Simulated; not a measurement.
How far is this Bi2Se3 from the hull?

Computed with an electronic-structure code, DFT PBE, scalar-relativistic, plane waves, PAW. All cells share a 420 eV cutoff and Γ-centred k meshes spaced at most about 0.3 Å⁻¹ (about 0.25 or finer for metals, 2π included). No spin polarisation.

Energies over the elements count from the elements' standard structures at the same level, with no fitted energy shifts.

These are static total energies at zero pressure. No dispersion correction is applied, so the spacing and binding between layers, chains or molecules are poorly described (I4mm, R-3m), and this can change margins and order among such cells. These runs have no spin–orbit coupling, which can matter for Bi. The reference form of Se is held partly by dispersion forces, which this level lacks.

The competitors are the elements and 7 reference phases of this chemical system (from databases or known types: Bi2Se, Bi2Se3, Bi3Se4, Bi4Se3, Bi8Se9, BiSe, BiSe2), relaxed at the same level; other known phases may be missing.

The candidate was reached from: random cell.

```cif
data_structure
_symmetry_space_group_name_H-M 'I4mm'
_symmetry_Int_Tables_number 107
_cell_length_a 5.0791
_cell_length_b 5.0791
_cell_length_c 12.5420
_cell_angle_alpha 90.000
_cell_angle_beta 90.000
_cell_angle_gamma 90.000
_cell_volume 323.55
loop_
_atom_site_label
_atom_site_type_symbol
_atom_site_symmetry_multiplicity
_atom_site_Wyckoff_symbol
_atom_site_fract_x
_atom_site_fract_y
_atom_site_fract_z
_atom_site_occupancy
Bi1 Bi 4 b 0.50000 0.00000 0.41218 1
Se1 Se 4 b 0.00000 0.50000 0.12654 1
Se2 Se 2 a 0.00000 0.00000 0.16366 1
```

Q: Is it stable, and against what?

A: Not the lowest form: another structure of the same formula lies lower. Its formation energy is 0.139 eV/atom. The lowest competing phase at this composition is this:

```tsv
phase	space group	source	share of atoms	ΔE_f (eV/atom)
Bi2Se3	R-3m (No. 166)	Materials Project	1.0000	-0.392
```

The candidate lies 0.53 eV/atom above this phase. The candidate matches no cell in the subsets of the Crystallography Open Database and the Materials Project at hand. A phase this far over the hull is unlikely to be made. It holds Se–Se nets (shortest 2.58 Å).
